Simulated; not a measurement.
HfO2 (space group Pnma)

```yaml
crystal:
  lattice:
    - [5.48554, 0.00000, 0.00000]
    - [0.00000, 3.25577, 0.00000]
    - [0.00000, 0.00000, 6.39680]
  atoms:
    - { symbol: Hf, position: [0.75433, 0.25000, 0.11333] }
    - { symbol: Hf, position: [0.24567, 0.75000, 0.88667] }
    - { symbol: Hf, position: [0.74567, 0.75000, 0.61333] }
    - { symbol: Hf, position: [0.25433, 0.25000, 0.38667] }
    - { symbol: O, position: [0.97496, 0.75000, 0.33855] }
    - { symbol: O, position: [0.02504, 0.25000, 0.66145] }
    - { symbol: O, position: [0.52504, 0.25000, 0.83855] }
    - { symbol: O, position: [0.47496, 0.75000, 0.16145] }
    - { symbol: O, position: [0.85930, 0.75000, 0.92657] }
    - { symbol: O, position: [0.14070, 0.25000, 0.07343] }
    - { symbol: O, position: [0.64070, 0.25000, 0.42657] }
    - { symbol: O, position: [0.35930, 0.75000, 0.57343] }
```

Level of theory: LDA (plane waves to 420 eV, PAW, scalar-relativistic). DFPT wavenumbers on a 6×8×4 k mesh, in cm⁻¹; i marks imaginary ones, q is in fractions of the reciprocal vectors of the cell shown, and the three acoustic modes at Γ are left out. The non-analytic (LO-TO) term is not included, so polar modes at Γ have their transverse values. HfO2 is run without spin polarisation. HfO2 was relaxed with its symmetry unable to fall. Spin-orbit coupling is left out, though Hf is heavy. This is the cotunnite-type structure, a high-pressure phase of HfO2, here relaxed at zero pressure; under ambient conditions HfO2 is monoclinic (space group No. 14).

Q: Is the structure dynamically stable at Γ?

A: No imaginary mode at these points (lowest 88 cm⁻¹ at Γ); other wave vectors were not tested.

Q: List the wavenumbers at Γ, one entry per mode. (Pnma has no symmetry degeneracies at Γ, so equal entries are distinct modes that agree only after rounding.)

A: 
```json
[
 {"q": "Γ", "wavenumbers (cm⁻¹)": "88, 113, 122, 129, 140, 179, 179, 218, 257, 279, 285, 320, 321, 370, 387, 390, 390, 423, 423, 456, 494, 529, 555, 557, 573, 582, 616, 621, 623, 639, 649, 678, 707"}
]
```
